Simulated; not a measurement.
Relaxing Na₂Pt

All numbers below come from DFT PBE, scalar-relativistic, plane waves, PAW. (420 eV cutoff, 10×10×10 k-mesh, Gaussian smearing of 0.02 eV, no spin polarisation)

What was changed in K2Pt: K → Na on all its sites, cell and atoms relaxed.

Spin–orbit coupling is left out, which can shift energies with elements as heavy as these.

Command:

```bash
dft run input.yaml --threads 1 --pin off --max-ram 1331MiB --backend cpu --events-out ev --progress --plain --runs-dir out
```

Input:

```yaml
crystal:
  lattice:
    - [0.0, 3.4601948054, 3.4601948054]
    - [3.4601948054, 0.0, 3.4601948054]
    - [3.4601948054, 3.4601948054, 0.0]
  atoms:
    - { symbol: Na, position: [0.75, 0.75, 0.75] }
    - { symbol: Na, position: [0.25, 0.25, 0.25] }
    - { symbol: Pt, position: [0.0, 0.0, 0.0] }
basis:
  ecutwfc: 420
kpoints:
  mp_grid: { grid: [10, 10, 10] }
hamiltonian:
  xc: pbe
scf:
  occupations: { method: gaussian, width: 0.02 }
output:
  forces: true
  stress: true
  eigenvalues: true
relax:
  adjacent_minimum: "off"
  f_tol: 0.01
  max_steps: 60
  cell: { stress_tol: 0.1 }
```

F is the free energy. Steps run on the plane waves of an earlier cell, but the last one, and at times one on the way, on a freshly chosen basis, so a repeated geometry can differ a little in energy.

Steps:

```tsv
step	F − F(1) (eV)	largest force component (eV/Å)	V (Å³/atom)	P (GPa)
1	0.0000	0.000	27.619	-0.83
2	-0.0070	0.000	27.014	-0.37
3	-0.0087	0.000	26.537	0.03
4	-0.0084	0.000	26.537	0.03
```

Relaxed structure:

```yaml
crystal:
  lattice:
    - [0.00000, 3.41439, 3.41439]
    - [3.41439, 0.00000, 3.41439]
    - [3.41439, 3.41439, 0.00000]
  atoms:
    - { symbol: Na, position: [0.75000, 0.75000, 0.75000] }
    - { symbol: Na, position: [0.25000, 0.25000, 0.25000] }
    - { symbol: Pt, position: [0.00000, 0.00000, 0.00000] }
```

It takes space group Fm-3m (No. 225, cubic). The conventional cell has a = 6.829 Å, b = 6.829 Å, c = 6.829 Å, α = 90.00°, β = 90.00°, γ = 90.00°. Na (site symmetry -43m) is surrounded by 4 Pt at 2.96 Å. Pt (site symmetry m-3m) is surrounded by 8 Na at 2.96 Å.

The run converged. The run took roughly 11 core-seconds.